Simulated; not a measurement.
## Mg2ZnS3 and its competing phases

Level of theory: DFT PBE, scalar-relativistic, plane waves, PAW. All cells share a 420 eV cutoff and Γ-centred k meshes spaced at most about 0.3 Å⁻¹ (about 0.25 or finer for metals, 2π included). No spin polarisation.

Energies over the elements count from the elements' standard structures at the same level, with no fitted energy shifts.

Temperature and zero-point effects are left out. The reference form of S is held partly by dispersion forces, which this level lacks.

The competitors are the elements and 16 reference phases of this chemical system (from databases or known types, among them Mg15Zn, Mg2Zn, Mg2Zn11, Mg3Zn, Mg5Zn, MgS, MgS2, MgS3), relaxed at the same level; some compounds that the Crystallography Open Database lists (Mg21Zn25, Mg4Zn7) aren't among them, so the margin is a lower bound.

The candidate was reached from: NdGa2Pt3 type (P6/mmm).

```cif
data_structure
_symmetry_space_group_name_H-M 'P 1'
_symmetry_Int_Tables_number 1
_cell_length_a 6.5048
_cell_length_b 6.5048
_cell_length_c 3.5338
_cell_angle_alpha 90.000
_cell_angle_beta 90.000
_cell_angle_gamma 120.000
_cell_volume 129.49
loop_
_atom_site_label
_atom_site_type_symbol
_atom_site_fract_x
_atom_site_fract_y
_atom_site_fract_z
_atom_site_occupancy
Mg1 Mg 0.33333 0.66667 0.00000 1
Mg2 Mg 0.66667 0.33333 0.00000 1
Zn1 Zn 0.00000 0.00000 0.00000 1
S1 S 0.50000 0.00000 0.50000 1
S2 S 0.00000 0.50000 0.50000 1
S3 S 0.50000 0.50000 0.50000 1
```

Problem. Into what would it decompose?

Solution. Its formation energy is -0.384 eV/atom. The lowest competing mixture at this composition is this:

```
phase      space group         source  share of atoms  ΔE_f (eV/atom)
  MgS  Fm-3m (No. 225)  textbook type          0.6667          -1.444
  ZnS  F-43m (No. 216)            COD          0.3333          -0.822
```

The mixture lies at -1.237 eV/atom, and the candidate lies at least 0.85 eV/atom above it. The candidate matches no cell in the subsets of the Crystallography Open Database and the Materials Project at hand. A phase this far over the hull is unlikely to be made.
